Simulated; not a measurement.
Input file for the program:

Input:
```yaml
crystal:
  lattice:
    - [2.7559759406, 0.0, 0.0]
    - [-1.3779879703, 2.3867451768, 0.0]
    - [0.0, 0.0, 4.4592407458]
  atoms:
    - { symbol: Re, position: [0.3333333333, 0.6666666667, 0.75] }
    - { symbol: Re, position: [0.6666666667, 0.3333333333, 0.25] }
kpoints:
  mp_grid: { grid: [17, 17, 9] }
basis: { xc_grid: 2 }
hamiltonian:
  xc: pbe
  dispersion: d3bj
  pseudopotentials: { kind: paw }
scf:
  occupations: { method: gaussian, width: 0.1 }
relax:
  f_tol: 0.002
  max_steps: 60
  cell: { stress_tol: 0.015 }
output: { eigenvalues: true }
```

Output (shortened):

```
Pseudopotential: Re, paw, valence charge 15
Functional definition: PBE
Crystal: 2 atoms, lattice volume = 29.332 Å³
Basis set: ecut = 420 eV, 573 PW (Γ), exchange–correlation on 40×40×60 points (8 copies of the dense FFT grid, shifted against one another)
Bands: 19, of which v1, the nominal top of the filled ones, is band 15 counted from 1 (14 counted from 0)
Symmetry: 24 space group operations
Space group: P63/mmc (ITA 194), of the structure as read, at distance tolerance 3.1e-5 Å
k-points: 165 of 2601
SCF iter   1: F=—  HF=-21737.458338 eV  |F-HF|=—  |Δ(HF+E_count)|=         —  Δρ=7.88e-3  dr2=6.27e-3  ethr=1.77e-3  ⟨swp⟩=5.2  Hψ=13981  notcnv=0
preconditioner: auto → none
SCF iter   2: F=—  HF=-21737.460778 eV  |F-HF|=—  |Δ(HF+E_count)|=   2.44e-3  Δρ=4.72e-3  dr2=2.38e-3  ethr=2.09e-5  ⟨swp⟩=1.4  Hψ=4755  notcnv=0
SCF iter   3: F=—  HF=-21737.461856 eV  |F-HF|=—  |Δ(HF+E_count)|=   1.08e-3  Δρ=2.52e-4  dr2=6.04e-6  ethr=7.95e-6  ⟨swp⟩=2.4  Hψ=4228  notcnv=0
SCF iter   4: F=—  HF=-21737.461818 eV  |F-HF|=—  |Δ(HF+E_count)|=   3.79e-5  Δρ=5.99e-5  dr2=6.16e-7  ethr=2.01e-8  ⟨swp⟩=2.0  Hψ=5239  notcnv=0
iter 5 did not close the SCF: its close was put off for the readings that it lacked (scf_convergence_deferred on its scf_iter line)
SCF iter   5: F=-21737.461817 eV  HF=-21737.461817 eV  |F-HF|=3.33e-9  |Δ(HF+E_count)|=   1.37e-7  Δρ=1.06e-5  dr2=1.69e-8  ethr=2.05e-9  ⟨swp⟩=2.0  Hψ=5120  notcnv=0
SCF iter   6: F=-21737.461818 eV  HF=-21737.461818 eV  |F-HF|=5.09e-11  |Δ(HF+E_count)|=  3.20e-10  Δρ=2.72e-6  dr2=6.12e-10  ethr=5.62e-11  ⟨swp⟩=2.2  Hψ=10332  notcnv=0
SCF 1 converged in 6 iterations: F = -21737.461818 eV  dr2 = 6.12e-10
relax step   1: F+E_penalty+E_count = -21737.46181750 eV  Δ(F+E_penalty+E_count) = +0.000e0 eV  max|allowed force component| = 7.401e-17 eV/Å  Δτ_max = 0.0000 Å  P = -0.057 GPa  Ω = 29.332 Å³  (6 SCF iters, dr2 threshold 1.00e-7 eV, accepted)
Crystal: 2 atoms, lattice volume = 29.320 Å³
iter 1 solved again at ethr=2.51e-7 eV; its pass at ethr=3.10e-3 eV (dr2=7.53e-5 eV) is discarded
SCF iter   1: F=—  HF=-21737.461816 eV  |F-HF|=—  |Δ(HF+E_count)|=         —  Δρ=7.66e-4  dr2=1.28e-4  ethr=2.51e-7  ⟨swp⟩=2.7  Hψ=16343  notcnv=0
preconditioner: auto → none
SCF iter   2: F=—  HF=-21737.461728 eV  |F-HF|=—  |Δ(HF+E_count)|=   8.86e-5  Δρ=2.31e-4  dr2=6.78e-6  ethr=2.51e-7  ⟨swp⟩=2.3  Hψ=4801  notcnv=0
SCF iter   3: F=—  HF=-21737.461726 eV  |F-HF|=—  |Δ(HF+E_count)|=   1.64e-6  Δρ=6.30e-5  dr2=3.18e-7  ethr=2.23e-8  ⟨swp⟩=2.3  Hψ=3895  notcnv=0
iter 4 did not close the SCF: its close was put off for the readings that it lacked (scf_convergence_deferred on its scf_iter line)
SCF iter   4: F=-21737.461726 eV  HF=-21737.461726 eV  |F-HF|=2.48e-9  |Δ(HF+E_count)|=   7.79e-9  Δρ=4.13e-6  dr2=3.61e-9  ethr=1.05e-9  ⟨swp⟩=1.4  Hψ=3475  notcnv=0
iter 5 did not close the SCF: its close was put off for the readings that it lacked (scf_convergence_deferred on its scf_iter line)
SCF iter   5: F=-21737.461726 eV  HF=-21737.461726 eV  |F-HF|=2.91e-11  |Δ(HF+E_count)|=   1.47e-9  Δρ=7.58e-7  dr2=8.19e-11  ethr=1.19e-11  ⟨swp⟩=2.1  Hψ=5367  notcnv=0
SCF iter   6: F=-21737.461726 eV  HF=-21737.461726 eV  |F-HF|=3.64e-12  |Δ(HF+E_count)|=    0.00e0  Δρ=1.73e-7  dr2=1.89e-12  ethr=1.00e-12  ⟨swp⟩=1.0  Hψ=6931  notcnv=0
SCF 2 converged in 6 iterations: F = -21737.461726 eV  dr2 = 1.89e-12
relax step   2: F+E_penalty+E_count = -21737.46172594 eV  Δ(F+E_penalty+E_count) = +9.156e-5 eV  max|allowed force component| = 7.633e-17 eV/Å  Δτ_max = 0.0000 Å  P = +0.100 GPa  Ω = 29.320 Å³  energy of the carried Pulay correction = +1.360e-5 eV  (6 SCF …
Crystal: 2 atoms, lattice volume = 29.328 Å³
iter 1 solved again at ethr=9.06e-8 eV; its pass at ethr=3.10e-3 eV (dr2=2.72e-5 eV) is discarded
SCF iter   1: F=—  HF=-21737.461969 eV  |F-HF|=—  |Δ(HF+E_count)|=         —  Δρ=4.55e-4  dr2=4.51e-5  ethr=9.06e-8  ⟨swp⟩=2.7  Hψ=15921  notcnv=0
preconditioner: auto → none
SCF iter   2: F=—  HF=-21737.461911 eV  |F-HF|=—  |Δ(HF+E_count)|=   5.78e-5  Δρ=1.38e-4  dr2=2.39e-6  ethr=9.06e-8  ⟨swp⟩=2.3  Hψ=4817  notcnv=0
SCF iter   3: F=—  HF=-21737.461912 eV  |F-HF|=—  |Δ(HF+E_count)|=   6.68e-7  Δρ=3.77e-5  dr2=1.14e-7  ethr=7.98e-9  ⟨swp⟩=2.3  Hψ=3915  notcnv=0
SCF iter   4: F=—  HF=-21737.461912 eV  |F-HF|=—  |Δ(HF+E_count)|=   2.46e-9  Δρ=2.75e-6  dr2=1.61e-9  ethr=3.80e-10  ⟨swp⟩=1.4  Hψ=3646  notcnv=0
SCF iter   5: F=—  HF=-21737.461912 eV  |F-HF|=—  |Δ(HF+E_count)|=  6.48e-10  Δρ=4.93e-7  dr2=3.76e-11  ethr=5.37e-12  ⟨swp⟩=2.1  Hψ=5324  notcnv=0
SCF iter   6: F=-21737.461912 eV  HF=-21737.461912 eV  |F-HF|=3.64e-12  |Δ(HF+E_count)|=  2.55e-11  Δρ=1.07e-7  dr2=7.38e-13  ethr=1.00e-12  ⟨swp⟩=5.0  Hψ=12485  notcnv=0
SCF 3 converged in 6 iterations: F = -21737.461912 eV  dr2 = 7.38e-13
relax step   3: F+E_penalty+E_count = -21737.46191215 eV  Δ(F+E_penalty+E_count) = -9.465e-5 eV  max|allowed force component| = 7.401e-17 eV/Å  Δτ_max = 0.0000 Å  P = -0.005 GPa  Ω = 29.328 Å³  energy of the carried Pulay correction = +4.766e-6 eV  (6 SCF iters, accepted)
Crystal: 2 atoms, lattice volume = 29.328 Å³
iter 1 solved again at ethr=1.66e-8 eV; its pass at ethr=3.10e-3 eV (dr2=4.97e-6 eV) is discarded
SCF iter   1: F=—  HF=-21737.461948 eV  |F-HF|=—  |Δ(HF+E_count)|=         —  Δρ=5.13e-6  dr2=9.82e-10  ethr=1.66e-8  ⟨swp⟩=3.6  Hψ=22520  notcnv=0
preconditioner: auto → none
SCF iter   2: F=—  HF=-21737.461907 eV  |F-HF|=—  |Δ(HF+E_count)|=   4.05e-5  Δρ=2.63e-6  dr2=2.42e-10  ethr=3.27e-12  ⟨swp⟩=2.8  Hψ=6323  notcnv=0
SCF iter   3: F=—  HF=-21737.461907 eV  |F-HF|=—  |Δ(HF+E_count)|=  2.22e-10  Δρ=4.71e-7  dr2=1.05e-11  ethr=1.00e-12  ⟨swp⟩=2.4  Hψ=4282  notcnv=0
iter 4 did not close the SCF: its close was put off for the readings that it lacked (scf_convergence_deferred on its scf_iter line)
SCF iter   4: F=-21737.461907 eV  HF=-21737.461907 eV  |F-HF|=7.28e-12  |Δ(HF+E_count)|=  3.64e-12  Δρ=6.92e-8  dr2=4.69e-13  ethr=1.00e-12  ⟨swp⟩=1.0  Hψ=3135  notcnv=0
iter 5 did not close the SCF: its close was put off for the readings that it lacked (scf_convergence_deferred on its scf_iter line)
SCF iter   5: F=-21737.461907 eV  HF=-21737.461907 eV  |F-HF|=3.64e-12  |Δ(HF+E_count)|=  1.46e-11  Δρ=1.92e-8  dr2=3.74e-14  ethr=1.00e-12  ⟨swp⟩=1.0  Hψ=3135  notcnv=0
iter 6 did not close the SCF: its close was put off for the readings that it lacked (scf_convergence_deferred on its scf_iter line)
SCF iter   6: F=-21737.461907 eV  HF=-21737.461907 eV  |F-HF|=7.28e-12  |Δ(HF+E_count)|=  1.09e-11  Δρ=3.34e-9  dr2=2.26e-15  ethr=1.00e-12  ⟨swp⟩=1.0  Hψ=3135  notcnv=0
iter 7 did not close the SCF: its close was put off for the readings that it lacked (scf_convergence_deferred on its scf_iter line)
SCF iter   7: F=-21737.461907 eV  HF=-21737.461907 eV  |F-HF|=1.09e-11  |Δ(HF+E_count)|=  3.64e-12  Δρ=4.68e-10  dr2=1.89e-17  ethr=1.00e-12  ⟨swp⟩=1.0  Hψ=3135  notcnv=0
SCF iter   8: F=-21737.461907 eV  HF=-21737.461907 eV  |F-HF|=7.28e-12  |Δ(HF+E_count)|=    0.00e0  Δρ=1.46e-10  dr2=5.72e-18  ethr=1.00e-12  ⟨swp⟩=1.7  Hψ=7234  notcnv=0
SCF 4 converged in 8 iterations: F = -21737.461907 eV  dr2 = 5.72e-18
relax step   4: F+E_penalty+E_count = -21737.46190708 eV  Δ(F+E_penalty+E_count) = +5.074e-6 eV  max|allowed force component| = 7.401e-17 eV/Å  Δτ_max = 0.0000 Å  P = -0.005 GPa  Ω = 29.328 Å³  stress off target by 8.48e-3 GPa  SCF on the basis re-selected at …
basis re-selected at this cell: Δ(F+E_penalty+E_count) = +5.074e-6 eV, ΔP = +0.000 GPa vs the last step
the relaxation is at rest under the 24 symmetry operations that the run kept from its start: a minimum is not shown …
SCF converged after 8 iterations
Stability not checked: this state was not tested for a lower state beside it, because too few of the mixer's solves of this state at the end of the SCF gave a …
Free energy (F): -21737.461907 eV
Harris-Foulkes:  -21737.461907 eV  (|F-HF|=7.28e-12)
Internal energy: -21737.454678 eV  (E = F + TS)
E sigma→0 (E₀):  -21737.458292 eV
Entropy (-TS):   -0.007229 eV (-3.615 meV/atom)
Fermi energy:    24.077796 eV
--- Per-component energies (eV) ---
  E_band       = -140.279204
  E_kinetic    = 1083.629558
  E_local      = -1509.297745  (includes V_loc(G=0)·N_el)
  E_nonlocal   = 96.734550
  E_hartree    = 542.295871
  E_xc         = -808.583594
  E_vxc        = -608.975684  (∫ρ·V_xc dr)
  E_paw        = -17317.981172  (= ΣΔE_a)
  E_vpaw       = -286.961476  (= ΣTr[D̂ρ^β])
  E_aug_tail   = -0.000149  (compensation charges beyond the density's cutoff)
  E_ewald      = -3822.936250
  E_disp       = -1.315747  (pairwise vdW)
  E_smearing   = -0.007229  (= −TS)
  E_closure    = 0.000000  (closes the sum)
  Σ components = -21737.461907   (vs F -21737.461907, Δ=0.00e0)
  [band-id]    e_kinetic+e_local+e_nonlocal+2·e_hartree+e_vxc+e_vpaw+e_augmentation_tail = -140.279204   (vs E_band -140.279204, Δ=9.89e-8)
--- Forces (eV/Å), atoms counted from 1 ---
  atom   1  Re     0.00000000     0.00000000     0.00000000
  atom   2  Re     0.00000000     0.00000000     0.00000000
  max |Σ_I F_I| component: 9.25e-18 eV/Å
--- Stress (GPa, compression-positive) ---
       -0.008478       0.000000       0.000000
        0.000000      -0.008478       0.000000
        0.000000       0.000000       0.002703
  P = ⅓ Tr σ = -0.0048 GPa (-0.048 kbar)
--- Band table (eV; the first three rows and the last of 165) ---
  k-point 0: bands = ["-55.6889", "-55.5636", "-18.2208", "-17.1517", "-17.1517", "-16.9744", "-16.9744", "-16.9535", "14.2016", "17.4338", "22.4986", "22.4998", "22.4998", "23.3423", "23.3423", "24.2802", "24.2802", "24.7000", "27.4752"]
  k-point 1: bands = ["-55.6851", "-55.5674", "-18.1851", "-17.1465", "-17.1465", "-16.9944", "-16.9798", "-16.9798", "14.3511", "17.4430", "22.4092", "22.4262", "22.4262", "23.2483", "23.2483", "24.2787", "24.4906", "24.4906", "27.4934"]
  k-point 2: bands = ["-55.6743", "-55.5783", "-18.0812", "-17.1312", "-17.1312", "-17.1112", "-16.9953", "-16.9953", "14.7821", "17.4349", "22.1729", "22.3022", "22.3022", "23.0114", "23.0114", "23.3271", "25.0100", "25.0100", "27.4838"]
  k-point 164: bands = ["-55.5421", "-55.5406", "-17.9746", "-17.9648", "-17.7169", "-17.6526", "-17.1957", "-17.1839", "19.3448", "19.4877", "20.3001", "20.5187", "21.8920", "21.9438", "24.0183", "24.4150", "27.4456", "27.5757", "32.9635"]
--- Relaxed structure (3 steps of the walk, 2 accepted, 1 SCFs on fresh bases) ---
  F+E_penalty+E_count = -21737.46190708 eV   max|allowed force component| = 7.401e-17 eV/Å   (the final SCF, on the basis selected at the relaxed cell)
  cell:  # Å, volume = 29.3279 Å³
    - [2.7574272284931025, 0.0, 0.0]
    - [-1.3787136142465513, 2.388002028961945, 0.0]
    - [0.0, 0.0, 4.453917938408258]
  atoms:
    - { symbol: Re, position: [0.33333333333333337, 0.6666666666666667, 0.75] }
    - { symbol: Re, position: [0.6666666666666667, 0.33333333333333337, 0.25] }
```

Cost: about 18 core-seconds (a rough figure) on shared cores.

Space group P6_3/mmc (hcp (Mg type)). Symmetry was held in the PBE+D3(BJ) relaxation. The run is not spin-polarised. The pairwise dispersion correction was not fitted to metals. Scalar-relativistic: spin–orbit coupling is off unless named, which matters more the heavier the elements.

Potentials: the later of the program's two PAW sets.

The program is a plane-wave DFT code.
